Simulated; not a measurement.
TiPbO₃ (cubic perovskite)

```yaml
crystal:
  lattice:
    - [3.96654, 0.00000, 0.00000]
    - [0.00000, 3.96654, 0.00000]
    - [0.00000, 0.00000, 3.96654]
  atoms:
    - { symbol: Pb, position: [0.00000, 0.00000, 0.00000] }
    - { symbol: Ti, position: [0.50000, 0.50000, 0.50000] }
    - { symbol: O, position: [0.00000, 0.50000, 0.50000] }
    - { symbol: O, position: [0.50000, 0.50000, 0.00000] }
    - { symbol: O, position: [0.50000, 0.00000, 0.50000] }
```

E(V) scan at fixed shape, V₀ the volume above. Symmetry pins the atoms to their sites.

All values below come from PBE (plane waves to 420 eV, PAW, scalar-relativistic). k mesh 8×8×8 (Γ-centred), Fermi-Dirac smearing 0.05 eV. Compression counts positive. Spin-orbit coupling is left out, though Pb is heavy. The PAW data are the program's earlier set. This is a high-temperature form of TiPbO3. TiPbO3 is run without spin polarisation. TiPbO3 was relaxed with its symmetry unable to fall.

At one point of the scan the stress tensor (GPa) is:

```
   -4.0      0.0      0.0
    0.0     -4.0      0.0
    0.0      0.0     -4.0
```

Which point is it?
A. V/V₀ = 1.025
B. V/V₀ = 1.100
C. V/V₀ = 1.050
D. V/V₀ = 1.075

A, V/V₀ = 1.025

(Under strain, the slope of the energy per volume gives the stress and its curvature an elastic modulus.)
